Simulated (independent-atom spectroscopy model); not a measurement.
## Mg₃BH₃O₆: neutron scattering length density

Material: Mg₃BH₃O₆, density 2.631 g/cm³ (from a DFT-relaxed cell). Computed from tabulated neutron scattering lengths and cross sections; absorption goes as the wavelength, and magnetic scattering is left out.

Input settings:

```yaml
task: "neutron"
elements: ["Mg", "B", "H", "O"]
counts: [3, 1, 3, 6]
density: 2.631   # g/cm^3
wavelength: 4.0   # A
hydrogen: "deuterium"
```

Wavelength 4 Å, hydrogen as deuterium at the same cell volume (the density given is that of the natural compound).

```
Scattering length density                                : 6.61 × 10⁻⁶ Å⁻²
Absorption coefficient                                   : 14.8 cm⁻¹
Incoherent coefficient                                   : 0.0701 cm⁻¹
N × coherent cross section (no crystal structure)        : 0.491 cm⁻¹
1/e length, absorption and incoherent                    : 0.673 mm
X-ray scattering length density at Cu Kα (rₑNΣf₁, Henke) : 22.7 × 10⁻⁶ Å⁻²
```
